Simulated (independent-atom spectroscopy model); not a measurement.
## X-ray reflectivity of Ir / Si

Simulated: specular X-ray reflectivity by Parratt recursion with Névot-Croce roughness and Henke factors; no beam divergence or background; θ is the grazing angle of incidence, not 2θ. Photon energy 8047.8 eV; layers from the top.

| layer | density (g/cm³) | thickness (nm) | roughness of its top (nm) |
| --- | --- | --- | --- |
| Ir | 21.12 | 30.4 | 0.3 |
| Si | 2.33 | substrate | 0.89 |

(θ (°), log₁₀ R): (0.080, -0.01), (0.110, -0.02), (0.140, -0.02), (0.170, -0.03), (0.200, -0.03), (0.230, -0.04), (0.260, -0.04), (0.290, -0.05), (0.320, -0.05), (0.350, -0.06), (0.380, -0.07), (0.410, -0.08), (0.440, -0.10), (0.470, -0.11), (0.500, -0.14), (0.530, -0.18), (0.560, -0.26), (0.590, -0.46), (0.620, -0.66), (0.650, -0.93), (0.680, -0.94), (0.710, -1.22), (0.740, -1.34), (0.770, -1.26), (0.800, -1.54), (0.830, -1.75), (0.860, -1.56), (0.890, -1.66), (0.920, -2.02), (0.950, -1.99), (0.980, -1.84), (1.010, -1.99), (1.040, -2.32), (1.070, -2.25), (1.100, -2.11), (1.130, -2.24), (1.160, -2.53), (1.190, -2.52), (1.220, -2.37), (1.250, -2.44)

The reflectivity stays below one half from 0.59° on. Away from its ends the grid shows 5 minima deeper than 0.02 in log₁₀ R, and log₁₀ R is -2.4 at 1.25°.
